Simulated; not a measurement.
Levels of theory on RaS (rocksalt start)

The compound was started in one structure type and brought to zero pressure at each level (plane-wave PAW code unnamed, Gaussian smearing of 0.05 eV, scalar-relativistic unless SOC, spin–orbit coupling, is named; HSE06 only scales a shape relaxed with PBE on its coarser mesh).

The start came from a table of structure types; no claim is made that the compound takes it.

The cell at PBEsol (neighbours within 15 % of each site's shortest distance, so a longer bond may be listed from one end only): It takes space group Fm-3m (No. 225, cubic). The conventional cell has a = 6.527 Å, b = 6.527 Å, c = 6.527 Å, α = 90.00°, β = 90.00°, γ = 90.00°. Ra (site symmetry m-3m) has 6 S at 3.26 Å as nearest neighbours. Around S (site symmetry m-3m) lie 6 Ra at 3.26 Å.

```tsv
level	cutoff (eV)	k-mesh	final group	a (Å)	V (Å³/atom)	gap (eV)	B0 (GPa)	E_f (eV/atom)
PBEsol	600	6×6×6	Fm-3m	6.527	34.76	2.20	43	-1.97
PBE	600	10×10×10	Fm-3m	6.626	36.36	2.44	38	-1.96
r²SCAN	600	6×6×6	Fm-3m	6.622	36.30	2.78	41	-2.27
HSE06	600	4×4×4	Fm-3m	6.600	35.94	3.32	41	–
```

Volumes against PBE: PBEsol −4.4 %, r²SCAN −0.2 %, HSE06 −1.2 %. PBEsol < PBE is the usual order of volumes: a stronger gradient correction lowers the energy of inhomogeneous, expanded densities and so lengthens the bonds (here 1.5 % in length from PBEsol to PBE, a third of the change in volume). Of these two, the larger cell is the softer: stretching the PBEsol crystal to the PBE volume along its own (Murnaghan) curve would take its modulus to B0 (V0/V)^B0′ = 43 × (34.76/36.36)^4.6 = 35 GPa, against 38 GPa found, so volume alone would soften it more than is found. HSE06 opens the gap from 2.44 eV to 3.32 eV: its share of exact exchange removes part of the self-interaction and lowers filled states against empty ones. r²SCAN widens the gap by 0.34 eV over PBE, as meta-GGAs in the generalised Kohn–Sham scheme often do. The formation energy spans 0.31 eV/atom over the functionals (r²SCAN lowest, PBEsol and PBE highest); the spread holds the functional's effect on the elements as well as on the compound.

The heavy elements are treated without spin–orbit coupling. All functionals run on datasets generated with PBE. Gaps are (generalised) Kohn–Sham gaps. E_f is the formation energy from the elements run alike, at 0 K, without zero-point energy or dispersion between the molecules, chains or layers of the solid elements; it is good to about 0.01 eV/atom as a calculation.

All runs used the PAW datasets of the set soft_2.

Wall times with 2 atoms in the input, where recorded: PBEsol single point (5 runs), 0.92 to 3.7 s each on 4 threads; PBE single point (8 runs), 1.1 to 8 s each on 2 threads; r2SCAN single point (6 runs), 2.7 to 14 s each on 2 threads; HSE06 single point (5 runs), 69 s to 8.3 min each on 4 threads. They ran on AMD EPYC 7R43 (Zen 3) or Arm Neoverse V2 (where recorded). The times give a sense of scale, and aren't a controlled comparison. Some hosts were shared, so the times are rough. The program was a development build.
